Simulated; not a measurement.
SiRu (CsCl type), relaxed with PBEsol (plane waves, PAW): a = b = c = 2.9094 Å, α = β = γ = 90.00°.

```
Item                  Result
--------------------  ------
ΔH_f (eV/atom)         -0.72
B₀ by P(V) fit (GPa)     277
```

Task: The same phase is relaxed and computed with r²SCAN in the same code. What are the cell and these values now?

Result: a = b = c = 2.9130 Å, α = β = γ = 90.00°.

* **ΔH_f (eV/atom)**: -0.65
* **B₀ by P(V) fit (GPa)**: 280

Standing as an ambient phase not checked: SiRu, CsCl type. All cells were relaxed under the symmetry of their starts (and spin orders); stability against distortions was not tested throughout. Rows with no word on spin ran without spin polarisation. Spin–orbit coupling is left out wherever it is not named.

Potentials: the later of the program's two PAW sets.

The program is a plane-wave DFT code.

Formation energies count from the lowest solids of the elements computed at the same level, not from gases.
